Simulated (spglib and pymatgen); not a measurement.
A powder of LaSF is tetragonal.

Simulated powder pattern, Mo Kα, λ = 0.71073 Å (kinematic, ideal powder, no thermal factors, no anomalous dispersion; the 18 strongest lines at most, above 1 %, up to 2θ = 45°):

```tsv
2θ (°)	I/Imax (%)
11.65	100
11.72	33
14.26	61
15.47	19
18.50	72
20.22	38
20.33	39
23.40	34
23.43	22
25.56	8.8
28.75	13
28.83	28
31.14	9.7
31.31	12
32.23	13
34.40	22
37.56	13
41.17	9.1
```

Q: Index the lines and give the lattice centring and cell parameters.

A: Centring P, a = b = 4.0487 Å, c = 6.9628 Å, α = β = γ = 90.00°. Lines: 11.65° (101), 11.72° (002), 14.26° (110), 15.47° (102), 18.50° (112), 20.22° (200), 20.33° (103), 23.40° (211), 23.43° (202), 25.56° (212), 28.75° (220), 28.83° (213), 31.14° (222), 31.31° (105), 32.23° (310), 34.40° (312), 37.56° (215), 41.17° (323). The structure behind the pattern has space group P4/nmm, origin choice 1 (No. 129); the lines alone need not fix it.

Structure: Materials Project mp-5394, relaxed with DFT. (spglib and pymatgen; tolerance 0.01 Å.)
